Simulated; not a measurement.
BaS2:
```
BaS2
1.0
    4.65570     2.40388     0.00000
   -4.65570     2.40388     0.00000
   -4.26436     0.00000     8.03092
Ba S
2 4
Cartesian
 -3.19827   4.13508   6.02319
 -1.06609   0.67267   2.00773
 -3.53991   1.71322   3.84915
 -0.72445   3.09454   4.18176
  1.40773   1.71322   0.16631
 -5.67209   3.09454   7.86461
```

Relaxed with PBE. Special points in fractions of this cell's reciprocal vectors: Γ (0.000, 0.000, 0.000); C (0.335, 0.335, 0.000); C2 (-0.335, 0.665, 0.000); Y2 (-0.500, 0.500, 0.000); M2 (-0.500, 0.500, 0.500); D (-0.294, 0.706, 0.500); D2 (0.294, 0.294, 0.500); A (0.000, 0.000, 0.500); L2 (0.000, 0.500, 0.500); V2 (0.000, 0.500, 0.000).

Problem. List the band energies nearest the valence-band maximum at these points for DFT-PBE with PAW potentials.

Solution. In eV from the valence-band maximum; about four levels below and three above (degenerate sets whole), none deeper than 8.9 eV; points with the same levels are listed once.

```json
[
 {"k": "Γ", "below": "-0.97 -0.74 -0.32 -0.13", "above": "2.89 3.43 3.65"},
 {"k": "C", "below": "-0.80 -0.66 -0.44 -0.28", "above": "2.39 2.43 3.77"},
 {"k": "Y2", "below": "-1.14 -0.79 -0.70 -0.43", "above": "1.55 1.76 3.78"},
 {"k": "M2", "below": "-0.85 -0.85 -0.43 -0.43", "above": "1.66 1.66 4.08 4.08"},
 {"k": "D", "below": "-0.67 -0.67 -0.39 -0.39", "above": "2.70 2.70 4.45 4.45"},
 {"k": "A", "below": "-0.62 -0.62 -0.45 -0.45", "above": "2.91 2.91 3.98 3.98"},
 {"k": "L2", "below": "-1.05 -0.59 -0.15 0.00", "above": "1.60 3.71 4.18"},
 {"k": "V2", "below": "-1.06 -0.48 -0.16 -0.05", "above": "1.64 3.42 4.19"}
]
```

Space group C2/c. The first step of the workflow began from a Materials Project structure, measured or hypothetical; the Crystallography Open Database files this formula in space group No. 15, but the cells were not matched. Its standing as an ambient phase is unchecked. Symmetry was held in the PBE relaxation; its stability against distortions is not shown here. Spin–orbit coupling is left out wherever it is not named.

Potentials: the later of the program's two PAW sets.
